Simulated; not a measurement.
Relaxed PbI2 (CdI2 type):

```
PbI2
1.0
    4.55930     0.00000     0.00000
   -2.27965     3.94847     0.00000
    0.00000     0.00000     6.97268
Pb I
1 2
Cartesian
  0.00000   0.00000   0.00000
  0.00000   2.63231   1.88904
  2.27965   1.31616   5.08364
```

Scan: atom 1 (Pb, nearest neighbour I at 3.240 Å; its periodic images, 4.6 Å or more away, move with it) is displaced along Cartesian [111], direction (0.577, 0.577, 0.577) in Cartesian axes, by s. The other atoms stay.

Level of theory: PBE-D3(BJ) (plane waves to 420 eV, PAW, scalar-relativistic). k mesh 7×7×4 (Γ-centred), Fermi-Dirac smearing 0.05 eV. E stands for the smeared free energy. F⊥ is the part of the force across the line. PbI2 was relaxed with its symmetry unable to fall. Spin-orbit coupling is left out, though I and Pb are heavy. The PAW data are the program's earlier set. The zero of ΔE is the undisplaced structure.

```
s (Å)   ΔE (meV/cell)  |F⊥| (eV/Å)
------  -------------  -----------
-0.320              …        0.562
-0.256           94.3        0.446
-0.192              …        0.333
-0.128           23.0        0.222
-0.064              …        0.111
0.000             0.0        0.000
0.064               …        0.111
0.128            23.0        0.222
0.192               …        0.333
0.256            94.3        0.446
0.320               …        0.562
```

Task: Fill in the missing entries.

Result: 
- -0.320, ΔE (meV/cell): 150.2
- -0.192, ΔE (meV/cell): 52.3
- -0.064, ΔE (meV/cell): 5.7
- 0.064, ΔE (meV/cell): 5.7
- 0.192, ΔE (meV/cell): 52.3
- 0.320, ΔE (meV/cell): 150.2

(For displaced atoms, the force is minus the slope of the energy, and its curvature is a force constant, which sets phonon frequencies.)
